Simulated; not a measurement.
A starting guess for InO:

```xyz
8
Lattice="4.1541 0.0000 0.0000 -2.0770 3.5976 0.0000 0.0000 0.0000 17.9412" Properties=species:S:1:pos:R:3 pbc="T T T"
In     0.0000     2.3984     3.0680
In     2.0770     1.1992    12.0386
In     2.0770     1.1992    14.8733
In     0.0000     2.3984     5.9027
O      0.0000     2.3984    10.7934
O      2.0770     1.1992     1.8228
O      2.0770     1.1992     7.1478
O      0.0000     2.3984    16.1184
```

Question: What pressure and largest force component does plane-wave PAW PBE+D3(BJ) find here?

Answer: -11.1 GPa and 3.06 eV/Å.

Question: Cell and atoms are relaxed under the start's symmetry. What changes?

Answer: The volume shrinks by 49.9 % and the energy changes by -1420 meV/atom; space group P6_3/mmc. Structure at the end of this first relaxation, on a coarse k-mesh:
```xyz
8
Lattice="3.7252 0.0000 0.0000 -1.8626 3.2261 0.0000 0.0000 0.0000 11.1718" Properties=species:S:1:pos:R:3 pbc="T T T"
In     0.0000     2.1507     1.3908
In     1.8626     1.0754     6.9767
In     1.8626     1.0754     9.7810
In     0.0000     2.1507     4.1951
O      0.0000     2.1507     6.4489
O      1.8626     1.0754     0.8630
O      1.8626     1.0754     4.7229
O      0.0000     2.1507    10.3088
```

A made-up cell: these elements were put on the sites of a structure type; neither database checked (COD, Materials Project) lists it. Its standing as an ambient phase is unchecked. The PBE+D3(BJ) relaxation kept the symmetry of its start; its stability against distortions is not shown here.

Potentials: the earlier of the program's two PAW sets.
